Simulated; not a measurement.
# Ti4H: balancing the decomposition

The calculation used an electronic-structure code, DFT PBE, scalar-relativistic, plane waves, PAW. Settings: cutoff 420 eV, Γ-centred meshes spaced at most about 0.3 Å⁻¹, and about 0.25 Å⁻¹ or finer for metals (2π included), Gaussian smearing. No spin polarisation.

Formation energies are uncorrected and refer to the elements' standard structures at the same level (H₂ as a molecule).

Temperature and zero-point effects are left out. With hydrogen, zero-point motion can shift formation energies by some tens of meV/atom.

A trial structure of Ti4H (reached from: random cell; relaxed: space group P6/mmm (No. 191), a = 5.350 Å, c = 3.114 Å) has a formation energy of 0.389 eV/atom. At its composition the lowest mixture among the elements and 5 reference phases computed alike (others may be missing) consists of these:

```json
{"phase": "Ti (solid)", "source": "element", "ΔE_f (eV/atom)": "-0.005"}
{"phase": "TiH2 (I4/mmm)", "source": "Materials Project", "ΔE_f (eV/atom)": "-0.494"}
```

The lowest database cell of Ti (-0.005) lies slightly below the reference, hence the non-zero entry.

Problem. Write the balanced decomposition and find its energy per atom, per formula unit and per mole of formula units.

Solution. Balancing Ti and H gives 2 Ti4H → 7 Ti + TiH2. The left side holds 10 atoms, and the products take 7/10 (Ti) and 3/10 (TiH2) of them. The mixture therefore lies at 7/10 × (-0.005) + 3/10 × (-0.494) = -0.152 eV/atom. The reaction energy is -0.152 − (0.389) = -0.541 eV/atom. Times 5 atoms that is -2.705 eV per Ti4H, and times 96.485 it is -261 kJ per mole of Ti4H. Decomposition is downhill, so the trial structure is unstable against this mixture.
